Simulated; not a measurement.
Sn₄Au:
```
Sn4Au
1.0
    3.27552    -5.81658     0.00000
    3.27552     5.81658     0.00000
    0.00000     0.00000     6.52989
Sn Au
8 2
Direct
  0.46881   0.20838   0.83380
  0.53119   0.79162   0.83380
  0.20838   0.46881   0.16620
  0.79162   0.53119   0.16620
  0.03119   0.29162   0.66620
  0.96881   0.70838   0.66620
  0.29162   0.03119   0.33380
  0.70838   0.96881   0.33380
  0.00000   0.00000   0.00000
  0.50000   0.50000   0.50000
```

Relaxed with PBEsol. Special points in fractions of this cell's reciprocal vectors: Γ (0.000, 0.000, 0.000); Y (-0.500, 0.500, 0.000); C0 (-0.329, 0.671, 0.000); Σ0 (0.329, 0.329, 0.000); Z (0.000, 0.000, 0.500); A0 (0.329, 0.329, 0.500); E0 (-0.329, 0.671, 0.500); T (-0.500, 0.500, 0.500); S (0.000, 0.500, 0.000); R (0.000, 0.500, 0.500).

List the band energies nearest the Fermi level at these points for PBEsol (plane waves, PAW).

In eV from the Fermi level; about four levels below and three above (degenerate sets whole), none deeper than 8.9 eV; points with the same levels are listed once.

```
k                     below                above
--  -----------------------  -------------------
Γ   -1.11 -0.84 -0.37 -0.33       0.28 3.20 3.31
Y   -2.07 -1.57 -0.50 -0.36       0.25 1.16 1.18
C0  -1.19 -1.02 -0.77 -0.26       0.05 0.54 0.62
Z   -3.37 -3.37 -1.61 -1.61  2.05 2.05 2.35 2.35
A0  -0.50 -0.50 -0.10 -0.10  0.81 0.81 1.58 1.58
T   -1.10 -1.10 -0.69 -0.69  0.11 0.11 0.65 0.65
S   -1.99 -1.99 -1.48 -1.48  0.63 0.63 1.08 1.08
R   -0.80 -0.80 -0.25 -0.25  0.57 0.57 0.88 0.88
```

Space group Ccce. The first step of the workflow began from a Materials Project structure, measured or hypothetical; the Crystallography Open Database copy checked does not list it. COD files the formula under space group No. 41. Whether it is the stable phase at ambient conditions was not checked. The cell was relaxed with PBEsol under the symmetry of its start; its stability against distortions is not shown here. Spin–orbit coupling is left out wherever it is not named.

Potentials: the earlier of the program's two PAW sets. The files were generated under PBE; for other functionals the program regenerates the frozen cores, and for LDA and PBEsol the local potential too.
